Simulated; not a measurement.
According to r²SCAN (plane waves, PAW), CaSn$_{3}$ in the Cu3Au type structure (Pm-3m) relaxes to a = 4.738 Å. Sn has 12 nearest neighbours from 3.35 Å (cuboctahedral). Against the elements it lies at -0.36 eV/atom, with no fitted shifts.

Electronic character: metallic (no gap).

The workflow started from a Materials Project entry (that database holds measured and hypothetical structures alike); the Crystallography Open Database files this formula in space group No. 221, but the cells were not matched. Its standing as an ambient phase is unchecked. The r²SCAN relaxation kept the symmetry of its start; whether a distortion lowers the energy is not shown. The references are the lowest solids computed at this level, not always the standard phases. Spin–orbit coupling is left out wherever it is not named.

Potentials: the later of the program's two PAW sets.
